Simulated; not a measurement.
## LaZn: stiffness from a series of strains

```
CELL_PARAMETERS angstrom
3.75000 0.00000 0.00000
0.00000 3.75000 0.00000
0.00000 0.00000 3.75000
ATOMIC_POSITIONS crystal
La 0.50000 0.50000 0.50000
Zn 0.00000 0.00000 0.00000
```

Atoms are numbered in the order listed.

The cell comes from COD entry 9008827, which wasn't checked; take it as a given geometry.

Spin–orbit coupling is left out, though it moves levels of the heavy atoms by tenths of an eV or more.

Method: DFT, LDA, all-electron LAPW, scalar-relativistic.

Sampling and basis: a Γ-centred 9×9×9 k mesh, Fermi–Dirac smearing of 0.05 eV, basis error target 1 meV/atom, no spin polarisation.

The strain is applied along the Cartesian axes of the cell as listed (the other components stay zero). Fractional coordinates are held (clamped ions).

σ is the change of stress from the unstrained cell, whose pressure is -4.02 GPa (positive in compression); in σ tension is positive, so slopes are stress–strain coefficients at that pressure. In a metal the k mesh adds noise.

Only quantities that a quadratic follows smoothly over the whole series are listed; rougher ones are left out.

```tsv
εzz	σzz (GPa)	σxx (GPa)
-0.0200	-1.21	-0.67
0.0000	0.00	0.00
0.0100	0.58	0.31
0.0200	1.15	0.59
```

(1) Fit the series and read off the stiffness at zero strain.

(2) One run, at εzz = -0.0100, is withheld. Predict its row.

## Answers

(1) Least-squares fits y = p0 + p1 x + p2 x² to the rows give σzz (GPa): p1 = 59, p2 = -73; σxx (GPa): p1 = 31.5, p2 = -100. So C11 = 59 GPa and C12 = 32 GPa, which gives B = (C11 + 2 C12)/3 = 41 GPa.

(2) The fits give -0.60, -0.32; the run gave -0.60, -0.32.

Timing: 5 timed runs behind this (inputs of 2 atoms) needed 21 to 22 s of wall time each (median 22 s), on one thread of Arm Neoverse V1. Launch command: `dft run input.yaml --threads 1 --pin off --max-ram 3072MiB --backend cpu --events-out ev --progress --plain --runs-dir out`. The hosts were shared, and the program was a development build.
